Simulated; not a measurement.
According to DFT-r²SCAN with PAW potentials, N in the hexagonal phase (P6_3/mmc; N on 4f) relaxes to a = 3.830 Å, c = 8.162 Å.

It is gapped at this level: 8.16 eV (smallest direct gap 8.18 eV). The valence maximum lies on the K–Γ line, 48 % of the way from K and the conduction minimum at M (3 equivalent valleys).

An equation-of-state fit gives a bulk modulus of 0.8 GPa. The relaxed-ion elastic constants in GPa are C11 = 1.7, C12 = 0.5, C13 = 0.3, C33 = 1.6, C44 = -4.5.

The first step of the workflow began from a Materials Project structure, measured or hypothetical; the Crystallography Open Database copy checked does not list it. It is not the usual solid phase (space group No. 205). Symmetry was held in the r²SCAN relaxation. At this level the phase is mechanically unstable. The substance is a gas or liquid at ambient conditions. A crystal of weakly bound molecules computed without a dispersion correction: the cell and the soft elastic constants depend strongly on that.

Potentials: the later of the program's two PAW sets.
